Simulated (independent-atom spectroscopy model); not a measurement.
Simulated characterisation of Th₃Pt₅

Density 15.74 g/cm³ (from a DFT-relaxed cell); formula mass 1670 g/mol; mass fractions Th 41.6 %, Pt 58.4 %.

**Photon attenuation.** Calculated by the mixture rule from the Elam, Ravel and Sieber tables (narrow beam).

```
hν (keV)  μ/ρ (cm²/g)  half-value layer (mm)  photo (%)  coherent (%)  incoherent (%)
    2.24         1988               0.000221       99.4           0.6             0.0
      20        83.20                0.00529       97.1           2.8             0.1
    23.5        58.97                0.00747       96.6           3.3             0.1
      30        31.62                 0.0139       95.3           4.4             0.3
    33.9        23.03                 0.0191       94.5           5.1             0.4
      50        8.439                 0.0522       91.0           7.9             1.1
     100        3.676                  0.120       91.4           5.9             2.7
   140.5        2.449                  0.180       91.2           4.9             3.9
     300       0.4172                   1.06       73.5           7.3            19.2
     511       0.1606                   2.74       51.5           7.0            41.5
```

**Electron mean free paths.** Computed with TPP-2M (inelastic) and free-atom Dirac partial waves (elastic, transport); the effective attenuation length for overlayers is L = λ(1 − 0.738 ω) with albedo ω = λ/(λ + λ_tr). The TPP-2M gap parameter is set to 0, which shortens the paths if the solid is an insulator. Both formulas are extrapolated above 2 keV.

TPP-2M valence count per formula unit: 62; free-electron plasmon energy 22.0 eV.

```tsv
energy (eV)	inelastic λ (nm)	elastic (nm)	transport (nm)	albedo	attenuation length (nm)
100	0.482	0.222	0.744	0.393	0.342
200	0.587	0.310	1.62	0.266	0.472
455	0.927	0.451	2.03	0.313	0.713
632	1.15	0.526	2.29	0.334	0.868
1000	1.59	0.653	3.05	0.343	1.19
3000	3.70	1.12	9.35	0.283	2.92
5000	5.58	1.47	17.8	0.239	4.60
8000	8.22	1.91	33.8	0.196	7.03
```
